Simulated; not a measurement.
BPO4:
```yaml
crystal:
  lattice:
    - [-2.17556, 2.17556, 3.33005]
    - [2.17556, -2.17556, 3.33005]
    - [2.17556, 2.17556, -3.33005]
  atoms:
    - { symbol: B, position: [0.25000, 0.75000, 0.50000] }
    - { symbol: P, position: [0.00000, 0.00000, 0.00000] }
    - { symbol: O, position: [0.26534, 0.38552, 0.39707] }
    - { symbol: O, position: [0.61448, 0.01155, 0.87982] }
    - { symbol: O, position: [0.98845, 0.86827, 0.60293] }
    - { symbol: O, position: [0.13173, 0.73466, 0.12018] }
```

Relaxed with r²SCAN. Special points in fractions of this cell's reciprocal vectors: Γ (0.000, 0.000, 0.000); X (0.000, 0.000, 0.500); P (0.250, 0.250, 0.250); N (0.000, 0.500, 0.000); M (0.500, 0.500, -0.500); S (0.357, 0.643, -0.357); S0 (-0.357, 0.357, 0.357); R (-0.213, 0.213, 0.500); G (0.500, 0.500, -0.213).

**Question.** List the band energies nearest the valence-band maximum at these points for r²SCAN (plane waves, PAW).

**Answer.** In eV from the valence-band maximum; about four levels below and three above (degenerate sets whole), none deeper than 8.9 eV; points with the same levels are listed once.

```csv
k,below,above
Γ,-1.21 -1.21 -1.09 -0.21 -0.21,8.25 9.45 11.84 11.84
X,-0.95 -0.57 -0.14 -0.14,10.67 10.84 11.03
P,-1.08 -0.57 -0.29 -0.26,10.64 10.69 11.02
N,-1.48 -0.77 -0.38 -0.02,10.04 10.79 11.22
M,-2.19 -1.98 0.00 0.00,10.61 10.61 10.90
S,-1.41 -1.22 -0.25 -0.13,10.14 10.57 11.35
R,-1.06 -0.76 -0.31 -0.17,10.44 10.71 11.12
```

Space group I-4. The first step of the workflow began from a Materials Project structure, measured or hypothetical; the Crystallography Open Database files this formula in space group No. 82, but the cells were not matched. Its standing as an ambient phase is unchecked. Symmetry was held in the r²SCAN relaxation; its stability against distortions is not shown here.

Potentials: the earlier of the program's two PAW sets.
